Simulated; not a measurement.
Relaxed polymorphs of Ge. These are PBEsol (plane waves to 420 eV, PAW, scalar-relativistic) values and carry that method's errors. One row is withheld; estimate it from its structure type and the trend of the others. A dash means that the coordination isn't listed.

```csv
structure,coordination,E − E(first row) (eV/atom),V (Å³/atom),"gap (eV, no SOC)"
"Fd-3m, cF8, diamond type",Ge 4 (tetrahedral),0.00,22.86,0.00
"P4₃2₁2, tP12",–,0.11,20.37,0.45
"I4/mmm, tI8",–,0.09,24.21,0.00
"Ia-3, cI16",–,0.12,20.87,0.00
"P6/mmm, hP1, AFLOW prototype A_hP1_191_a (A_f, as in Sn)",–,?,?,?
"I4₁/amd, tI4",–,0.16,18.34,0.00
"Pm-3m, cP1",–,0.19,18.99,0.00
"R-3, hR8",–,0.11,20.50,0.00
```

Q: Fill in the missing entries.

A: 
- P6/mmm, hP1, AFLOW prototype A_hP1_191_a (A_f, as in Sn), E − E(first row) (eV/atom): 0.18
- P6/mmm, hP1, AFLOW prototype A_hP1_191_a (A_f, as in Sn), V (Å³/atom): 18.37
- P6/mmm, hP1, AFLOW prototype A_hP1_191_a (A_f, as in Sn), gap (eV, no SOC): 0.00

The withheld cell: P6/mmm (No. 191), hP1, AFLOW prototype A_hP1_191_a (A_f, as in Sn); a = b = 2.836 Å, c = 2.638 Å, α = β = 90.00°, γ = 120.00°; Ge 1a (0.000, 0.000, 0.000). Coordination numbers (neighbours up to the widest gap in distance over summed covalent radii, below 1.35; n+m marks a second, longer set).

 1 generated cell of layers, chains or molecules, poorly bound without dispersion, is left out. Each run could gain symmetry but not lose that of its start, so entries can be saddle points. From databases, or of a type measured for this composition: Fd-3m, cF8, diamond type; P4₃2₁2, tP12; Ia-3, cI16; I4₁/amd, tI4; R-3, hR8; the others are generated cells (placed on structure types, drawn at random, substituted or restacked) that were not matched to a known phase here. Energies are at zero temperature and pressure, without zero-point motion. No spin polarisation in the result. Gaps of cells over 8 atoms come from the SCF mesh and high-symmetry points alone.
